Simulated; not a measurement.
**A plane-wave run on MnSb**

Input file of the program:

```yaml
crystal:
  lattice:
    - [0.0, 2.75240586, 2.75240586]
    - [2.75240586, 0.0, 2.75240586]
    - [2.75240586, 2.75240586, 0.0]
  atoms:
    - { symbol: Mn, position: [0.0, 0.0, 0.0], spin: 4.0 }
    - { symbol: Sb, position: [0.5, 0.5, 0.5] }
kpoints:
  mp_grid: { grid: [7, 7, 7], shift: [0, 0, 0] }
  band_path:
    path:
      - [0.0, 0.0, 0.0]
      - [0.5, 0.0, 0.5]
      - [0.625, 0.25, 0.625]
      - [0.375, 0.375, 0.75]
      - [0.0, 0.0, 0.0]
      - [0.5, 0.5, 0.5]
      - [0.5, 0.25, 0.75]
      - [0.5, 0.0, 0.5]
    npoints: 8
magnetization:
  spin_polarized: true
scf:
  occupations: { method: fermi_dirac }
  lower_state_search: "off"
  max_iter: 200
hamiltonian:
  pseudopotentials: { kind: paw }
  xc: r2scan
basis:
  ecutwfc: 500
  fft_grid_basis: typed
output:
  forces: true
  stress: true
  eigenvalues: true
  bader: true
  populations: true
  elf: true
  write_potential: true
  volumetric_format: npy
  dos:
    e_range: [-12, 8]
    de: 0.05
    projected: { site_lists: { Mn: [Mn], Sb: [Sb] } }
checkpoint:
  read: saved_state
```

The saved state is an earlier solution for the same cell, perhaps on another mesh. Magnetic state (reached from a saved solution, and it need not be the lowest): Mn1 up.

Parts of the output:

```
SCF iter   1: F=-10403.3928 eV  Δρ=2.87e-3  dr2=2.62e-4  dr2_τ=1.49e-4  dr2_m=2.50e-3  M=3.952 μB ∫|m|=4.454 μB
SCF iter   2: F=-10403.3947 eV  Δρ=7.72e-4  dr2=1.46e-4  dr2_τ=2.12e-5  dr2_m=7.56e-5  M=3.954 μB ∫|m|=4.455 μB  κ⁻¹=1.0e0(r=1)
SCF iter   3: F=-10403.3948 eV  Δρ=3.71e-4  dr2=1.08e-4  dr2_τ=4.79e-6  dr2_m=2.72e-7  M=3.954 μB ∫|m|=4.455 μB  κ⁻¹=6.3e-3(r=2)
SCF iter   4: F=-10403.3948 eV  Δρ=2.25e-4  dr2=5.61e-5  dr2_τ=1.28e-6  dr2_m=1.02e-7  M=3.954 μB ∫|m|=4.456 μB  κ⁻¹=2.7e-3(r=3)
SCF iter   5: F=-10403.3948 eV  Δρ=9.30e-5  dr2=6.07e-6  dr2_τ=3.76e-7  dr2_m=8.88e-8  M=3.955 μB ∫|m|=4.457 μB  κ⁻¹=2.5e-4(r=4)
SCF iter   6: F=-10403.3948 eV  Δρ=8.25e-5  dr2=2.05e-6  dr2_τ=3.06e-7  dr2_m=1.21e-8  M=3.955 μB ∫|m|=4.457 μB  κ⁻¹=9.8e-5(r=5)
SCF iter   7: F=-10403.3948 eV  Δρ=4.78e-5  dr2=6.66e-7  dr2_τ=9.96e-8  dr2_m=8.11e-9  M=3.955 μB ∫|m|=4.457 μB  κ⁻¹=8.1e-5(r=6)
SCF iter   8: F=-10403.3948 eV  Δρ=7.76e-6  dr2=3.52e-8  dr2_τ=1.49e-9  dr2_m=1.99e-9  M=3.955 μB ∫|m|=4.456 μB
Magnetization: 3.9548 μB (16.9774 up, 13.0226 down)
Absolute magnetization: 4.4622 μB (∫|ρ↑−ρ↓|, with the PAW one-centre terms)
Spin contamination: 0.2403 ħ² per cell (⟨S²⟩ above its minimum at these occupations)
Per-site moments (μB) at R_I (Å): [(4.0140, 1.1354), (-0.1478, 1.1354)]
Free energy (F): -10403.3948 eV
Harris-Foulkes:  -10403.3948 eV  (|F-HF|=7.54e-8)
Internal energy: -10403.3695 eV  (E = F + TS)
E sigma→0 (E₀):  -10403.3821 eV
Entropy (-TS):   -0.0253 eV (-12.651 meV/atom)
Fermi energy:    12.7734 eV
--- Stress (GPa, compression-positive) ---
        5.1567       0.0000       0.0000
        0.0000       5.1567       0.0000
        0.0000       0.0000       5.1567
  P = ⅓ Tr σ = 5.1567 GPa (51.567 kbar)
--- Bader charges: 2 sites ---
  site symbol  charge [e]  shift [e]    m [muB]
     0     Mn      0.7140     0.0008     4.1547
     1     Sb     -0.7140     0.0008    -0.1999
```

Absolute energies hang on the potentials; compare differences alone.

Origin: a known structure type with other elements, at an estimated volume, so it need not be a known compound.

Run time: the run behind this (2 atoms in its input) took 25 s (wall time) on one thread (processor not recorded). The program was a development build.
